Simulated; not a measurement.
Q: Each is relaxed and computed with an electronic-structure code at the PBEsol level (PAW). Which is the only one with a gap?
(A) SnMo2C, P6_3/mmc (Sn on 2d, Mo on 4f, C on 2a)
(B) TiC, rock salt
(C) SnC, wurtzite
(D) SiC, rock salt

A: C, SnC, wurtzite. SnC: gap 0.96 eV (direct); SnMo2C: metal; TiC: metal; SiC: metal. Typed or built starts, not in the databases checked: SnC, wurtzite; SnMo2C, P6_3/mmc (Sn on 2d, Mo on 4f, C on 2a). Not the usual ambient phase: SiC, rock salt. All cells were relaxed under the symmetry of their starts (and spin orders); stability against distortions was not tested throughout. Rows with no word on spin ran without spin polarisation. Spin–orbit coupling is left out wherever it is not named.

Potentials: the earlier of the program's two PAW sets. The files were generated under PBE; for other functionals the program regenerates the frozen cores, and for LDA and PBEsol the local potential too.
